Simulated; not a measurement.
TiCo:
```yaml
crystal:
  lattice:
    - [2.98868, 0.00000, 0.00000]
    - [0.00000, 2.98868, 0.00000]
    - [0.00000, 0.00000, 2.98868]
  atoms:
    - { symbol: Ti, position: [0.00000, 0.00000, 0.00000] }
    - { symbol: Co, position: [0.50000, 0.50000, 0.50000] }
```

Relaxed with r²SCAN. The run started spin-polarised and ended ferrimagnetic, with the Ti and Co moments antiparallel.

### Question
Map the electron localisation function on the plane through (0.000, 0.000, 0.000) spanned by u = [1, 0, 0] and v = [0, 1, 1] in lattice vectors, from the unnamed program at the r²SCAN level (PAW).

### Answer
x is the fraction of u, y of v (the angle between them is 90°; rows are the nearest grid lines); atoms in the plane: Ti at (0.00, 0.00), Co at (0.50, 0.50).
```
|00464101210146400|
|02564101210146520|
|55652112321125655|
|66531123432113566|
|33211233433211233|
|11112222222221111|
|11222221112222211|
|33322222222222333|
|54321245654212345|
|54211368986311245|
|54211489998411245|
|54211489998411245|
|54211368986311245|
|54321245654212345|
|33322222222222333|
|11222221112222211|
|11112222222221111|
|33211233433211233|
|66531123432113566|
|55652112321125655|
|02564101210146520|
|00464101210146400|
```
Scale: ten equal steps from 0.007 (start of '0') to 0.984 (end of '9'), in the order '0123456789'; x runs from 0.000 to 1.00, y from 0.000 (bottom) to 1.00 (top).

The density is the valence pseudo-density with augmentation charge, so density and ELF within about 1 Å of a nucleus are not all-electron values.

Space group Pm-3m (CsCl type). The cell was relaxed with r²SCAN under the symmetry of its start, as lowered by the spin order. Magnetic state: ferrimagnetic, chosen from 4 collinear starts compared on coarse meshes (ties went to the first, and starts can fall back to one state), not a proven ground state. Other orbital occupations within this spin state were not tried.

Potentials: the later of the program's two PAW sets.
